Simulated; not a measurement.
BaF2:
```cif
data_Ba2F4
_chemical_formula_sum 'Ba2 F4'
_space_group_name_H-M_alt 'P 1'
_space_group_IT_number 1
_cell_length_a 4.40258
_cell_length_b 4.40258
_cell_length_c 6.00812
_cell_angle_alpha 90.000
_cell_angle_beta 90.000
_cell_angle_gamma 120.000
loop_
_space_group_symop_operation_xyz
  'x, y, z'
loop_
_atom_site_label
_atom_site_type_symbol
_atom_site_fract_x
_atom_site_fract_y
_atom_site_fract_z
_atom_site_occupancy
Ba1 Ba 0.33333 0.66667 0.25000 1
Ba2 Ba 0.66667 0.33333 0.75000 1
F1 F 0.00000 0.00000 0.50000 1
F2 F 0.00000 0.00000 0.00000 1
F3 F 0.66667 0.33333 0.25000 1
F4 F 0.33333 0.66667 0.75000 1
```

Relaxed with r²SCAN.

**Question.** Decompose the optical modes at the zone centre into irreducible representations, and say which are infrared and Raman allowed.

**Answer.** Point group 6/mmm: Γ_opt = 2A2u + 2B1g + B2u + 2E1u + 2E2g + E2u. Infrared: A2u, E1u. Raman: E2g.

**Question.** Assign frequencies (DFPT, plane-wave PAW r²SCAN; without the LO–TO term).

**Answer.** A2u 37i, E2g 78, B1g 84, E1u 127, E2u 132, B1g 145, A2u 160, B2u 268, E2g 308, E1u 321 cm⁻¹.

Subscripts of B labels follow the axes of the standard setting.

Space group P6_3/mmc. The workflow started from a Materials Project entry (that database holds measured and hypothetical structures alike); the Crystallography Open Database copy checked does not list it. It is not the phase usual at ambient conditions (space group No. 225). The cell was relaxed with r²SCAN under the symmetry of its start. At this level the phase is dynamically unstable (imaginary phonons). Scalar-relativistic: spin–orbit coupling is off unless named, which matters more the heavier the elements.

Potentials: the later of the program's two PAW sets.
